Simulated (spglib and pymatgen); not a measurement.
```cif
data_PdTe2
_chemical_formula_sum 'Te2 Pd1'
_space_group_name_H-M_alt 'P-3m1'
_space_group_IT_number 164
_space_group_name_Hall '-P 3 2"'
_cell_length_a 4.07009
_cell_length_b 4.07009
_cell_length_c 5.23308
_cell_angle_alpha 90.000
_cell_angle_beta 90.000
_cell_angle_gamma 120.000
loop_
_atom_site_label
_atom_site_type_symbol
_atom_site_symmetry_multiplicity
_atom_site_Wyckoff_symbol
_atom_site_fract_x
_atom_site_fract_y
_atom_site_fract_z
_atom_site_occupancy
Te1 Te 2 d 0.33333 0.66667 0.26109 1
Pd1 Pd 1 a 0.00000 0.00000 0.00000 1
```

Task: What layers does a cut along (001) meet, and what is the surface unit cell?

Result: Surface mesh 4.070 Å × 4.070 Å, angle 120.0°, area 14.35 Å². The stacking repeats (up to a lateral shift) every 5.233 Å. Layers (atoms within 0.1 Å grouped), per mesh:

```csv
layer,height (Å),atoms,gap to next (Å)
1,0.00,Te,1.37
2,1.37,Pd,1.37
3,2.73,Te,2.50
```

The structure is the DFT-relaxed one (GGA, GGA+U or r2SCAN) of Materials Project entry mp-782. (spglib and pymatgen; tolerance 0.01 Å.)
